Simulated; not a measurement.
VO2:
```xyz
6
Lattice="4.5365 0.0000 0.0000 0.0000 4.5365 0.0000 0.0000 0.0000 2.8040" Properties=species:S:1:pos:R:3 pbc="T T T"
V      0.0000     0.0000     0.0000
V      2.2683     2.2683     1.4020
O      1.3563     1.3563     0.0000
O      3.1802     3.1802     0.0000
O      0.9119     3.6246     1.4020
O      3.6246     0.9119     1.4020
```
The run is spin-polarised; directions of the spins, atom by atom: ↓ ↓ 0 0 0 0.

Relaxed with PBEsol. Special points in fractions of this cell's reciprocal vectors: Γ (0.000, 0.000, 0.000); X (0.000, 0.500, 0.000); M (0.500, 0.500, 0.000); Z (0.000, 0.000, 0.500); R (0.000, 0.500, 0.500); A (0.500, 0.500, 0.500).

Task: List the band energies nearest the Fermi level at these points for the unnamed program at the PBEsol level (PAW).

Result: In eV from the Fermi level; about four levels below and three above (degenerate sets whole), none deeper than 8.9 eV; points with the same levels are listed once.

| k | below | above |
|---|---|---|
| Γ ↑ | -2.20 -2.11 -2.11 -1.60 | 0.03 0.07 0.72 |
| X ↑ | -3.21 -3.21 -2.38 -2.38 | 0.66 0.66 1.44 1.44 |
| M ↑ | -2.86 -2.86 -0.02 -0.02 | 0.87 0.87 2.27 2.27 |
| Z ↑ | -4.14 -4.14 -3.24 -3.24 | 1.34 1.34 1.77 1.77 |
| R ↑ | -3.80 -3.80 -2.74 -2.74 | 0.18 0.18 1.74 1.74 |
| A ↑ | -3.04 -3.04 -2.35 -2.35 | 0.99 0.99 1.37 1.37 |
| Γ ↓ | -0.89 -0.32 -0.32 -0.28 | 1.91 2.01 4.15 4.15 |
| X ↓ | -2.34 -2.34 -0.36 -0.36 | 0.35 0.35 1.02 1.02 |
| M ↓ | -1.07 -1.07 -0.30 -0.30 | 1.44 1.44 3.40 3.40 |
| Z ↓ | -4.26 -4.26 -3.29 -3.29 | 0.42 0.42 0.65 0.65 |
| R ↓ | -2.67 -2.67 -0.91 -0.91 | 0.63 0.63 1.35 1.35 |
| A ↓ | -3.14 -3.14 -2.36 -2.36 | 0.07 0.07 0.43 0.43 |

Space group P4_2/mnm (rutile). This is a known high-temperature phase of the composition, computed here at zero pressure and temperature. The PBEsol relaxation kept the symmetry of its start; whether a distortion lowers the energy is not shown. The final state is ferromagnetic, chosen from 5 collinear starts compared on coarse meshes (ties went to the first, and starts can fall back to one state), not a proven ground state. No Hubbard U is applied. Rutile VO2 is a metal in experiment too, but a paramagnetic one: the ferromagnetic order and its spin splitting belong to this calculation.

Potentials: the earlier of the program's two PAW sets. The files were generated under PBE; for other functionals the program regenerates the frozen cores, and for LDA and PBEsol the local potential too.
